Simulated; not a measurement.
Here is the system:

Bi₂Te₂Se:
Space group R-3m, hexagonal axes (No. 166); a = b = 4.3089 Å, c = 31.0706 Å, α = β = 90.00°, γ = 120.00°

```
atom  site  symmetry       x       y       z
----  ----  --------  ------  ------  ------
Bi      6c        3m  0.0000  0.0000  0.3929
Te      6c        3m  0.0000  0.0000  0.2174
Se      3a       -3m  0.0000  0.0000  0.0000
```
(The calculation used a cell of 5 atoms; values per cell refer to that cell.)

This is the r²SCAN+D4-relaxed structure.

**Question.** All from the unnamed program at the r²SCAN+D4 level (PAW), unless another level is named. Give the Bader charges.

**Answer.** Bi +0.89, Te -0.45, Se -0.88 e.

The workflow started from a Materials Project entry (that database holds measured and hypothetical structures alike); the Crystallography Open Database copy checked does not list it. Whether it is the stable phase at ambient conditions was not checked. Symmetry was held in the r²SCAN+D4 relaxation; whether a distortion lowers the energy is not shown. Spin–orbit coupling is left out wherever it is not named.

Potentials: the later of the program's two PAW sets.
